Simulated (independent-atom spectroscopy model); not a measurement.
# X-ray reflectivity of TaN / Cu / GaP / SiC

Model calculation of the specular X-ray reflectivity by Parratt recursion with Névot-Croce roughness and Henke factors; no beam divergence or background; θ is the grazing angle of incidence, not 2θ. Photon energy 17479.3 eV; layers from the top.

```tsv
layer	density (g/cm³)	thickness (nm)	roughness of its top (nm)
TaN	12.34	2.38	0.27
Cu	7.76	9.51	0.79
GaP	3.54	5.48	0.74
SiC	3.21	substrate	0.18
```

(θ (°), log₁₀ R): (0.080, -0.03), (0.110, -0.05), (0.140, -0.08), (0.170, -0.18), (0.200, -0.49), (0.230, -1.24), (0.260, -1.44), (0.290, -1.33), (0.320, -1.48), (0.350, -1.82), (0.380, -2.19), (0.410, -2.21), (0.440, -2.15), (0.470, -2.25), (0.500, -2.50), (0.530, -2.81), (0.560, -2.93), (0.590, -2.91), (0.620, -2.96), (0.650, -3.11), (0.680, -3.34), (0.710, -3.53), (0.740, -3.57), (0.770, -3.55), (0.800, -3.62), (0.830, -3.78), (0.860, -3.94), (0.890, -3.98), (0.920, -3.99), (0.950, -4.04), (0.980, -4.13), (1.010, -4.22), (1.040, -4.30), (1.070, -4.36), (1.100, -4.40), (1.130, -4.44), (1.160, -4.52), (1.190, -4.62), (1.220, -4.69), (1.250, -4.72)

The reflectivity stays below one half from 0.2° on. Away from its ends the grid shows 3 minima deeper than 0.02 in log₁₀ R, and log₁₀ R is -4.7 at 1.25°. Above the critical angle this step would barely resolve the fastest fringes.
